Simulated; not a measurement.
H:
```
CELL_PARAMETERS angstrom
      3.42217     0.00000     0.00000
     -1.71109     2.96369     0.00000
      0.00000     0.00000     5.03620
ATOMIC_POSITIONS crystal
  H  0.33333 0.66667 0.17546
  H  0.66667 0.33333 0.82454
  H  0.66667 0.33333 0.67546
  H  0.33333 0.66667 0.32454
```

Relaxed with PBE+D3(BJ). Special points in fractions of this cell's reciprocal vectors: Γ (0.000, 0.000, 0.000); M (0.500, 0.000, 0.000); K (0.333, 0.333, 0.000); A (0.000, 0.000, 0.500); L (0.500, 0.000, 0.500); H (0.333, 0.333, 0.500).

Task: List the band energies nearest the valence-band maximum at these points for plane-wave PAW PBE+D3(BJ).

Result: In eV from the valence-band maximum; about four levels below and three above (degenerate sets whole), none deeper than 8.9 eV; points with the same levels are listed once.

```tsv
k	below	above
Γ	-1.91 -0.06	8.64 13.33 16.17
M	-0.70 -0.14	10.49 11.56 12.82
K	-0.34 -0.34	10.94 12.75 12.75
A	-1.11 -1.11	10.76 10.76 17.85 17.85
L	-0.41 -0.41	9.97 9.97 14.70 14.70
H	-0.31 -0.31	10.65 10.65 12.41 12.41
```

Space group P6_3/mmc. The cell was relaxed with PBE+D3(BJ) under the symmetry of its start. The substance is a gas or liquid at ambient conditions; this is its low-temperature solid.

Potentials: the later of the program's two PAW sets.
